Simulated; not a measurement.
SnS:
```
CELL_PARAMETERS angstrom
     11.41056     0.00000     0.00000
      0.00000     3.95954     0.00000
      0.00000     0.00000     4.52712
ATOMIC_POSITIONS crystal
  Sn 0.62256 0.25000 0.36117
  Sn 0.37744 0.75000 0.63883
  Sn 0.87744 0.75000 0.86117
  Sn 0.12256 0.25000 0.13883
  S  0.34804 0.25000 0.01773
  S  0.65196 0.75000 0.98227
  S  0.15196 0.75000 0.51773
  S  0.84804 0.25000 0.48227
```

Relaxed with r²SCAN+D4.

### Question
Give the Bader charges and basin volumes of the independent atoms, r²SCAN+D4 in a plane-wave PAW code.

### Answer


```csv
atom,Bader charge (e),Bader volume (Å³)
Sn1,+1.02,23.8
S5,-1.02,27.3
```

Space group Pnma. Symmetry was held in the r²SCAN+D4 relaxation. Spin–orbit coupling is left out wherever it is not named.

Potentials: the earlier of the program's two PAW sets. The files were generated under PBE; for other functionals the program regenerates the frozen cores, and for LDA and PBEsol the local potential too.
